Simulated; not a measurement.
## AcTe in the CsCl-type structure

Level of theory: DFT, PBE, scalar-relativistic, no spin polarisation; plane waves to 600 eV with PAW datasets, Γ-centred 10×10×10 mesh, 0.05 eV Gaussian smearing; PAW files: the program's generated set soft_2.

Space group Pm-3m (No. 221). a = 4.068 Å, b = 4.068 Å, c = 4.068 Å, α = 90.00°, β = 90.00°, γ = 90.00°
| atom | site | symmetry | x | y | z |
| --- | --- | --- | --- | --- | --- |
| Ac | 1a | m-3m | 0.0000 | 0.0000 | 0.0000 |
| Te | 1b | m-3m | 0.5000 | 0.5000 | 0.5000 |

The cell came from substitution into a structure type; whether the compound takes it is for experiment to say.

The cell above was scaled in volume, its shape and atoms being fixed by the lattice's symmetry. Energies are counted from the cell above.

```tsv
V (Å³/atom)	ΔE (meV/atom)	P (GPa)
31.80	18.0	3.3
32.31	9.2	2.3
32.98	2.1	1.1
33.65	0.0	0.0
34.32	2.2	-1.0
35.00	8.3	-1.9
36.01	23.8	-3.0
37.02	46.2	-4.0
```

Q: What do the points give for the equilibrium volume, the bulk modulus and its pressure derivative (third-order Birch–Murnaghan)?

A: V0 = 33.64 Å³/atom, B0 = 52 GPa, B0′ = 4.4.

B0·V0 = 51.9 GPa × 33.64 Å³ = 10.89 eV/atom sets the scale: near the minimum ΔE ≈ ½ B0 V0 x², with x = V/V0 − 1, and a pressure of 0.5 GPa squeezes the volume by about 1 %. At the ends of the curve: x = −5.5 % predicts 16.3 meV/atom and the run gives 18.0; x = +10.0 % predicts 54.9 meV/atom and the run gives 46.2. Compression costs more and expansion less than the parabola says, since the crystal stiffens as it shrinks; B0′ measures that.

For elements this heavy, spin–orbit coupling would shift levels and gaps; it isn't included here. The cell is a metal with an odd number of electrons, and spin polarisation wasn't tried.

Run times: 8 of the runs behind this (PBE single point; inputs of 2 atoms) needed 14 to 66 s of wall time each (median 16 s), on 2 threads (processor not recorded). The program was a development build.
